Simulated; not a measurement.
CdIn2Te4:
```cif
data_Cd2In4Te8
_chemical_formula_sum 'Cd2 In4 Te8'
_space_group_name_H-M_alt 'I-4'
_space_group_IT_number 82
_space_group_name_Hall 'I -4'
_cell_length_a 6.36135
_cell_length_b 6.36135
_cell_length_c 12.58117
_cell_angle_alpha 90.000
_cell_angle_beta 90.000
_cell_angle_gamma 90.000
loop_
_atom_site_label
_atom_site_type_symbol
_atom_site_symmetry_multiplicity
_atom_site_Wyckoff_symbol
_atom_site_fract_x
_atom_site_fract_y
_atom_site_fract_z
_atom_site_occupancy
Cd1 Cd 2 a 0.00000 0.00000 0.00000 1
In1 In 2 b 0.00000 0.00000 0.50000 1
In2 In 2 d 0.50000 0.00000 0.25000 1
Te1 Te 8 g 0.22727 0.26785 0.36388 1
```
(The calculation used a cell of 7 atoms; values per cell refer to that cell.)

Relaxed at zero pressure with DFT-r²SCAN with PAW potentials.

Question: The volume is lowered by 3 % and shape and atoms relax at that volume. What pressure results, and how do the axes share the change?

Answer: 0.8 GPa; a -1.0 %, b -1.0 %, c -0.9 %; the energy rises by 3 meV/atom.

Question: The gap sampled on the k-mesh is 1.35 eV before. And after?

Answer: 1.38 eV.

Question: Give the new structure.

Answer: 
Space group I-4 (No. 82); a = 6.2952 Å, b = 6.2952 Å, c = 12.4617 Å, α = 90.00°, β = 90.00°, γ = 90.00°

```json
[
 {"atom": "Cd", "site": "2a", "symmetry": "-4..", "x": "0.0000", "y": "0.0000", "z": "0.0000"},
 {"atom": "In", "site": "2b", "symmetry": "-4..", "x": "0.0000", "y": "0.0000", "z": "0.5000"},
 {"atom": "In", "site": "2d", "symmetry": "-4..", "x": "0.5000", "y": "0.0000", "z": "0.2500"},
 {"atom": "Te", "site": "8g", "symmetry": "1", "x": "0.2241", "y": "0.2716", "z": "0.3625"}
]
```

The phase is kept; no other phase was compared at this pressure.

The workflow started from a Materials Project entry (that database holds measured and hypothetical structures alike); the Crystallography Open Database files this formula in space group No. 82, but the cells were not matched. Its standing as an ambient phase is unchecked. The r²SCAN relaxation kept the symmetry of its start; its stability against distortions is not shown here. Scalar-relativistic: spin–orbit coupling is off unless named, which matters more the heavier the elements.

Potentials: the later of the program's two PAW sets.
